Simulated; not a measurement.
MgS (rock salt)

```
MgS
1.0
    0.00000     2.61486     2.61486
    2.61486     0.00000     2.61486
    2.61486     2.61486     0.00000
Mg S
1 1
Direct
  0.50000   0.50000   0.50000
  0.00000   0.00000   0.00000
```

The volume is varied about the relaxed value V₀ at fixed cell shape. Symmetry pins the atoms to their sites.

Calculation: PBE (plane waves to 420 eV, PAW, scalar-relativistic). k mesh 11×11×11 (Γ-centred), Fermi-Dirac smearing 0.05 eV. E stands for the smeared free energy. MgS was relaxed with its symmetry unable to fall. The relaxation of MgS began in P3_121 and ended in this group. ΔE is measured from the relaxed starting cell.

```csv
V (Å³/atom),ΔE (meV/atom)
16.091,49.3
16.538,26.5
16.985,11.3
17.432,2.7
17.879,0.0
18.326,2.5
18.773,9.5
19.220,20.5
19.667,35.1
```

What is the fitted pressure derivative B₀′?

4.1.

What bulk modulus B₀ follows from a third-order Birch-Murnaghan fit?

73.9 GPa. Check by three points about V = 17.879 Å³/atom, step 0.447: d²E/dV² ≈ (2.7 − 2·0.0 + 2.5) meV / 0.447² = 0.0260 eV/Å⁶, and V·d²E/dV² × 160.2 = 74.6 GPa.

(A scan under strain: stresses follow from slopes of the energy per volume, elastic moduli from its curvatures.)
